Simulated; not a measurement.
hypothetical Ga (space group Fmmm)

```yaml
crystal:
  lattice:
    - [0.00000, 2.51581, 5.18369]
    - [1.39369, 0.00000, 5.18369]
    - [1.39369, 2.51581, 0.00000]
  atoms:
    - { symbol: Ga, position: [0.87110, 0.87110, 0.12890] }
    - { symbol: Ga, position: [0.12890, 0.12890, 0.87110] }
```

The volume is varied about the relaxed value V₀ at fixed cell shape. The atoms relax within the cell's symmetry.

Calculation: PBE-D3(BJ) (plane waves to 420 eV, PAW, scalar-relativistic). k mesh 19×19×19 (Γ-centred), Fermi-Dirac smearing 0.05 eV. Energies are smeared free energies. Ga was placed on the black-P prototype; in this space group it isn't among the measured cells at hand, so it is a hypothetical phase, unless it forms under other conditions. Ga was relaxed with its symmetry unable to fall. The relaxation of Ga began in Cmce and ended in this group. The zero of ΔE is the relaxed starting cell.

### Question
Estimate the ΔE (kJ/mol of atoms) for V/V₀ = 0.940, 0.952, 0.964, 0.976, 0.988, 1.024.

### Answer
```csv
V/V₀,ΔE (kJ/mol of atoms)
0.940,1.2
0.952,0.8
0.964,0.4
0.976,0.2
0.988,0.0
1.024,0.2
```

(A scan under strain: stresses follow from slopes of the energy per volume, elastic moduli from its curvatures.)
